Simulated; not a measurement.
WN3:
```
CELL_PARAMETERS angstrom
      3.98141     0.00000     0.00000
      0.00000     3.98141     0.00000
      0.00000     0.00000     3.98141
ATOMIC_POSITIONS crystal
  W  0.00000 0.00000 0.00000
  N  0.00000 0.50000 0.00000
  N  0.50000 0.00000 0.00000
  N  0.00000 0.00000 0.50000
```
The run is spin-polarised; directions of the spins, atom by atom: ↓ ↑ ↑ ↑.

Relaxed with r²SCAN.

### Question
Tabulate the valence density and the electron localisation function along the shortest W–N contact (1.99 Å), DFT-r²SCAN with PAW potentials.

### Answer


```csv
distance from W (Å),density (e/Å³),ELF
0.20,5.56,0.20
0.30,5.84,0.41
0.40,5.64,0.61
0.50,4.88,0.69
0.60,3.76,0.69
0.70,2.60,0.58
0.80,1.69,0.41
0.90,1.16,0.28
1.00,0.96,0.27
1.09,0.99,0.43
1.19,1.17,0.69
1.29,1.50,0.84
1.39,2.02,0.88
1.49,2.74,0.86
1.59,3.50,0.77
1.69,3.95,0.56
1.79,3.89,0.27
```

The density is the valence pseudo-density with augmentation charge, so density and ELF within about 1 Å of a nucleus are not all-electron values.

Space group Pm-3m (ReO3 type). The start of the workflow was typed in or built on a structure type; neither database checked (COD, Materials Project) lists it. Whether it is the stable phase at ambient conditions was not checked. The cell was relaxed with r²SCAN under the symmetry of its start, as lowered by the spin order; its stability against distortions is not shown here. Magnetic state: ferrimagnetic, chosen from 5 collinear starts compared on coarse meshes (ties went to the first, and starts can fall back to one state), not a proven ground state. Its formation energy is positive at this level, so the cell may be metastable or incomplete. Other orbital occupations within this spin state were not tried. No Hubbard U is applied. Scalar-relativistic: spin–orbit coupling is off unless named, which matters more the heavier the elements.

Potentials: the earlier of the program's two PAW sets. The files were generated under PBE; for other functionals the program regenerates the frozen cores, and for LDA and PBEsol the local potential too.
